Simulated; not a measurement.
# FrBr₂F (space group P4/mmm, from a cell of CsBr2F)

Computed with an electronic-structure code (plane waves, PAW, 600 eV cutoff): PBEsol, scalar-relativistic, no spin polarisation, 6×6×4 k-mesh, Gaussian smearing of 0.05 eV. The datasets are the program's generated set soft_2.

```
Br Fr F
1.0
     4.34204    0.00000    0.00000
     0.00000    4.34204    0.00000
     0.00000    0.00000    7.21929
Br Fr F
2 1 1
Direct
  0.50000 0.50000 0.33542
  0.50000 0.50000 0.66458
  0.00000 0.00000 0.00000
  0.50000 0.50000 0.00000
```

The start was a prototype's sites filled with these elements, not a measured cell.

The cell has space group P4/mmm (read at 0.01 Å). In it the stress is 0.00, 0.00, 0.01, 0.00, 0.00, 0.00 GPa and the largest force component 0.006 eV/Å. Each change below starts from this cell, without further relaxation. Stress is in GPa, positive in compression, in the order xx, yy, zz, yz, xz, xy; energies are counted from the cell above.

What happens when atom 2 (Br) is moved by 0.12 Å along y?

The energy changes by 12.9 meV per cell, and the force on it along the shift is -0.214 eV/Å (−F/u = 1.78 eV/Å²). Stress: 0.01, -0.03, -0.02, 0.10, 0.00, 0.00. The gap on the mesh goes from 1.75 eV to 1.70 eV.
```tsv
atom	Fx (eV/Å)	Fy	Fz
Br1	0.000	0.171	0.023
Br2	0.000	-0.214	-0.048
Fr3	0.000	0.026	0.005
F4	0.000	0.017	0.020
```

A single strain component, atoms carried along, gave the stress 0.11, 0.21, 0.05, 0.00, 0.00, 0.00. Which component, and about how large?

An engineering strain of -1 % in yy; the energy changes by 0.9 meV per cell.

Kohn–Sham gaps of semilocal functionals lie under measured ones, often by a third or more. Scalar-relativistic only: spin–orbit splittings of the heavy atoms' levels are missing. The structure is layered, and this functional has no dispersion term, so the layers' spacing is poorly fixed, often too long, and so is what hangs on it.

Time and hardware: 3 timed runs behind this (PBEsol single point; inputs of 4 atoms) took 3.2 to 7.3 s of wall time each, on 4 threads of Intel Xeon Platinum 8559C (Emerald Rapids). Launch command: `dft run input.yaml --threads 4 --pin off --max-ram 4096MiB --backend cpu --events-out ev --progress --plain --runs-dir out`. The hosts were shared with other jobs. The program was a development build.
